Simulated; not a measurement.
Consider the following.

BeS:
```cif
data_Be4S4
_chemical_formula_sum 'S4 Be4'
_space_group_name_H-M_alt 'F-43m'
_space_group_IT_number 216
_space_group_name_Hall 'F -4 2 3'
_cell_length_a 4.86853
_cell_length_b 4.86853
_cell_length_c 4.86853
_cell_angle_alpha 90.000
_cell_angle_beta 90.000
_cell_angle_gamma 90.000
loop_
_atom_site_label
_atom_site_type_symbol
_atom_site_symmetry_multiplicity
_atom_site_Wyckoff_symbol
_atom_site_fract_x
_atom_site_fract_y
_atom_site_fract_z
_atom_site_occupancy
S1 S 4 c 0.25000 0.25000 0.25000 1
Be1 Be 4 a 0.00000 0.00000 0.00000 1
```
(The calculation used a cell of 2 atoms; values per cell refer to that cell.)

This is the r²SCAN-relaxed structure.

**Question.** All from r²SCAN in a plane-wave PAW code, unless another level is named. Predict the Bader charges.

**Answer.** S -1.67, Be +1.67 e.

The r²SCAN relaxation kept the symmetry of its start.

Potentials: the later of the program's two PAW sets.
